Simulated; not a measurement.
Be₃N₂ (space group P6_3/mmc)

```yaml
crystal:
  lattice:
    - [2.83711, 0.00000, 0.00000]
    - [-1.41855, 2.45701, 0.00000]
    - [0.00000, 0.00000, 9.70956]
  atoms:
    - { symbol: Be, position: [0.33333, 0.66667, 0.07825] }
    - { symbol: Be, position: [0.66667, 0.33333, 0.92175] }
    - { symbol: Be, position: [0.66667, 0.33333, 0.57825] }
    - { symbol: Be, position: [0.33333, 0.66667, 0.42175] }
    - { symbol: Be, position: [0.00000, 0.00000, 0.25000] }
    - { symbol: Be, position: [0.00000, 0.00000, 0.75000] }
    - { symbol: N, position: [0.00000, 0.00000, 0.00000] }
    - { symbol: N, position: [0.00000, 0.00000, 0.50000] }
    - { symbol: N, position: [0.33333, 0.66667, 0.25000] }
    - { symbol: N, position: [0.66667, 0.33333, 0.75000] }
```

The volume is varied about the relaxed value V₀ at fixed cell shape. The atoms relax within the cell's symmetry.

Level of theory: PBEsol (plane waves to 420 eV, PAW, scalar-relativistic). k mesh 13×13×4 (Γ-centred), Fermi-Dirac smearing 0.05 eV. Energies are smeared free energies. Compression counts positive. With the shape held, the modulus is that of even scaling; a crystal free to change shape is softer. Be3N2 was relaxed with its symmetry unable to fall. This structure of Be3N2 comes from the Materials Project and wasn't matched to a measured cell, so whether it has been observed is unchecked; the measured ambient cells at hand have space group No. 206. ΔE is measured from the relaxed starting cell.

```tsv
V/V₀	ΔE (kJ/mol of atoms)	P (GPa)
0.940	1.76	15.1
0.950	1.21	12.3
0.960	0.76	9.6
0.970	0.42	7.0
0.980	0.18	4.6
0.990	0.05	2.2
1.000	0.00	0.0
1.010	0.04	-2.1
1.020	0.17	-4.2
1.030	0.38	-6.1
1.040	0.67	-8.0
1.050	1.03	-9.8
1.060	1.47	-11.5
```

Key numbers:

```
Property                                                                       Value
---------------------------------------------------------------------  -------------
Pressure at the smallest volume                                             15.1 GPa
Energy cost of the largest compression                                 18.3 meV/atom
Energy cost of the largest expansion                                   15.2 meV/atom
Bulk modulus at fixed cell shape B₀ (third-order Birch-Murnaghan fit)        219 GPa
Pressure derivative B₀′ (fit)                                                    3.6
Equilibrium volume of the fit                                           6.77 Å³/atom
Pressure for 5 % compression (fit)                                          12.3 GPa
```

(Under strain, the slope of the energy per volume gives the stress and its curvature an elastic modulus.)
